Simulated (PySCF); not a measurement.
A molecule or molecular ion has these computed properties:

| Property | Value |
|---|---|
| mean static polarisability (ωB97X/def2-TZVP, PySCF; gas phase, geometry ωB97X-D3(BJ)/def2-SVP) | 81.0 bohr³ |
| highest occupied level (PBE/def2-TZVP, PySCF; gas phase, geometry ωB97X-D3(BJ)/def2-SVP) | -10.82 eV |
| mean static polarisability (PBE/def2-TZVP, PySCF; gas phase, geometry ωB97X-D3(BJ)/def2-SVP) | 86.7 bohr³ |
| highest occupied level (ωB97X/def2-TZVP, PySCF; gas phase, geometry ωB97X-D3(BJ)/def2-SVP) | -14.55 eV |
| orbital gap (ωB97X/def2-TZVP, PySCF; gas phase, geometry ωB97X-D3(BJ)/def2-SVP) | 10.73 eV |
| orbital gap (PBE/def2-TZVP, PySCF; gas phase, geometry ωB97X-D3(BJ)/def2-SVP) | 3.99 eV |

Question: Which substance is it?
A. H8N3Si3⁺, charge +1, singlet (SMILES N1[SiH+]N[SiH2]N[SiH2]1)
B. H6BiBrSi2 (SMILES [SiH3][Bi]([SiH3])[Br])
C. CH5ClFNSi (SMILES C[Si@@](N)(F)Cl)
D. C2H9AlFN (SMILES CNC.[F][AlH2])

Answer: A, H8N3Si3⁺ (SMILES N1[SiH+]N[SiH2]N[SiH2]1). Its positive charge pulls its levels down. The others are neutral, and their highest occupied levels lie much higher: CH5ClFNSi (SMILES C[Si@@](N)(F)Cl) has highest occupied level -6.62 eV (PBE/def2-TZVP, PySCF; gas phase, geometry r2SCAN-D4/def2-SVP) and orbital gap 6.41 eV (PBE/def2-TZVP, PySCF; gas phase, geometry r2SCAN-D4/def2-SVP); C2H9AlFN (SMILES CNC.[F][AlH2]) has highest occupied level -6.21 eV (PBE/def2-TZVP, PySCF; gas phase, geometry PBE0-D3(BJ)/def2-SVP) and orbital gap 5.64 eV (PBE/def2-TZVP, PySCF; gas phase, geometry PBE0-D3(BJ)/def2-SVP); H6BiBrSi2 (SMILES [SiH3][Bi]([SiH3])[Br]) has highest occupied level -6.15 eV (PBE/def2-TZVP, PySCF; gas phase, geometry B3LYP-D3(BJ)/def2-SVP) and orbital gap 3.07 eV (PBE/def2-TZVP, PySCF; gas phase, geometry B3LYP-D3(BJ)/def2-SVP).
